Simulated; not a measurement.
### Question
Each is relaxed and computed with PBE in a plane-wave PAW code. Which is the only one with a gap?
(A) InSb, NiAs type
(B) BeS, NiAs type
(C) SiGe, NiAs type
(D) GaSb, NiAs type

### Answer
B, BeS, NiAs type. BeS: gap 1.44 eV (indirect); GaSb: metal; InSb: metal; SiGe: metal. Constructed cells (a structure type filled with these elements, in neither database checked): SiGe, NiAs type. Typed or built starts, not in the databases checked: BeS, NiAs type; GaSb, NiAs type; InSb, NiAs type. Not the usual ambient phase: BeS, NiAs type (zincblende is); GaSb, NiAs type; InSb, NiAs type. All cells were relaxed under the symmetry of their starts (and spin orders); stability against distortions was not tested throughout. Scalar-relativistic: spin–orbit coupling is off unless named, which matters more the heavier the elements.

Potentials: the earlier of the program's two PAW sets.
